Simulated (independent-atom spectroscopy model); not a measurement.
Calculated for a thin film: kinematic factor at the mean atomic weight, Rutherford cross section in the laboratory frame with L'Ecuyer screening, area = atoms × cross section. Energy loss, isotope splitting and nuclear resonances are left out, resolution is ideal, and atoms about as light as the ion give no peak. Conditions: 2 MeV ⁴He ions, scattering angle 120°.

Q: Which composition gives this spectrum?

| energy (keV) | relative intensity |
| --- | --- |
| 1052 | 29.1 |
| 1664 | 56.3 |
| 1753 | 100.0 |

In this model the signal per atom, relative to the largest, is 0.0485 for the peak at 1052, 0.563 for the peak at 1664, 1.00 for the peak at 1753.

A. Zr₂ZnF₁₂
B. ZrZnF₆
C. Zr₂Zn₃F₅
D. Zr₂ZnF₄

A: B. Assignments: 1052 F, 1664 Zn, 1753 Zr. Intensity over signal per atom gives F 29.1/0.0485 ≈ 600, Zn 56.3/0.563 ≈ 100, Zr 100.0/1.00 ≈ 100, in the ratio 6 : 1 : 1.
